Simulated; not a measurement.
W₃N:
```
CELL_PARAMETERS angstrom
      4.78307     0.00000     0.00000
      0.00000     4.78307     0.00000
      0.00000     0.00000     4.78307
ATOMIC_POSITIONS crystal
  W  0.25000 0.00000 0.50000
  W  0.75000 0.00000 0.50000
  W  0.00000 0.50000 0.25000
  W  0.00000 0.50000 0.75000
  W  0.50000 0.25000 0.00000
  W  0.50000 0.75000 0.00000
  N  0.00000 0.00000 0.00000
  N  0.50000 0.50000 0.50000
```

Relaxed with PBEsol. Special points in fractions of this cell's reciprocal vectors: Γ (0.000, 0.000, 0.000); X (0.000, 0.500, 0.000); M (0.500, 0.500, 0.000); R (0.500, 0.500, 0.500).

Task: List the band energies nearest the Fermi level at these points for the unnamed program at the PBEsol level (PAW).

Result: In eV from the Fermi level; about four levels below and three above (degenerate sets whole), none deeper than 8.9 eV; points with the same levels are listed once.

```
k                          below                                    above
-  -----------------------------  ---------------------------------------
Γ  -2.12 -2.12 -2.12 -1.67 -1.67                      0.27 1.22 1.22 1.22
X        -2.48 -2.48 -0.48 -0.48                      0.53 0.53 1.32 1.32
M        -0.41 -0.41 -0.37 -0.19                           0.16 0.17 0.17
R        -1.35 -1.35 -1.35 -1.35  0.67 0.67 1.10 1.10 1.10 1.10 1.10 1.10
```

Space group Pm-3n (A15 (Cr3Si type)). The start of the workflow was typed in or built on a structure type; neither database checked (COD, Materials Project) lists it. Its standing as an ambient phase is unchecked. The PBEsol relaxation kept the symmetry of its start. At this level the phase is dynamically unstable (imaginary phonons). The workflow began spin-polarised and lost its moments. Its formation energy is positive at this level, so the cell may be metastable or incomplete. Spin–orbit coupling is left out wherever it is not named.

Potentials: the earlier of the program's two PAW sets. The files were generated under PBE; for other functionals the program regenerates the frozen cores, and for LDA and PBEsol the local potential too.
